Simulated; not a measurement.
Ti2COS:
```
CELL_PARAMETERS angstrom
      3.10630     0.00000     0.00000
     -1.55315     2.69013     0.00000
      0.00000     0.00000    36.00000
ATOMIC_POSITIONS crystal
  O  0.00000 0.00000 0.43084
  Ti 0.33333 0.66667 0.45498
  C  0.66667 0.33333 0.49179
  Ti 0.00000 0.00000 0.52487
  S  0.33333 0.66667 0.56916
```
Free-standing layer in the xy plane with vacuum along z and no interaction between images.

Relaxed with PBE.

### Question
Tabulate the total density of states from DFT-PBE with PAW potentials.

### Answer
States/eV per cell of 5 atoms, means over 0.25 eV bins, energy of the bin centre from the Fermi level.

```csv
E (eV),total
-7.90,0.00
-7.65,0.00
-7.40,0.00
-7.15,0.00
-6.90,0.00
-6.65,0.00
-6.40,0.00
-6.15,0.48
-5.90,1.18
-5.65,2.66
-5.40,3.67
-5.15,3.07
-4.90,4.92
-4.65,7.88
-4.40,3.76
-4.15,1.08
-3.90,2.74
-3.65,5.90
-3.40,0.62
-3.15,1.06
-2.90,3.91
-2.65,6.71
-2.40,3.80
-2.15,3.30
-1.90,3.14
-1.65,3.65
-1.40,1.77
-1.15,2.11
-0.90,1.75
-0.65,1.40
-0.40,0.62
-0.15,0.63
0.10,1.48
0.35,1.87
0.60,2.56
0.85,1.82
1.10,2.21
1.35,2.46
1.60,5.71
1.85,6.90
2.10,2.85
2.35,5.70
2.60,5.94
2.85,6.56
3.10,4.01
3.35,6.28
3.60,1.34
3.85,0.54
4.10,0.99
4.35,3.65
4.60,1.54
4.85,3.36
```

Space group P3m1 (Janus MXene-type). The layer was typed in or built on a layer type; whether it exists free-standing was not checked. The PBE relaxation kept the symmetry of its start; its stability against distortions is not shown here. The run is not spin-polarised. Without spin polarisation and U, an open-shell compound can come out a false metal.

Potentials: the later of the program's two PAW sets.
